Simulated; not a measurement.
Question: ZrO2 in space group Pca2_1 (No. 29; Zr on 4a, O on 4a, O on 4a) is relaxed with DFT-LDA with PAW potentials. What lattice parameters of the conventional cell result?

Answer: a = 5.213 Å, b = 5.015 Å, c = 5.030 Å.

Question: Give the free coordinates with the occupied sites.

Answer: In one choice of origin and axes:

```
atom  site  symmetry       x       y       z
----  ----  --------  ------  ------  ------
Zr      4a         1  0.0315  0.2678  0.2535
O       4a         1  0.3681  0.0718  0.3901
O       4a         1  0.2657  0.5395  0.0004
```

Question: Is it a metal or does it have a gap at this level?

Answer: A gap of 3.88 eV, indirect.

Symmetry was held in the LDA relaxation. No spin polarisation was allowed. Spin–orbit coupling is left out wherever it is not named.

Potentials: the later of the program's two PAW sets.
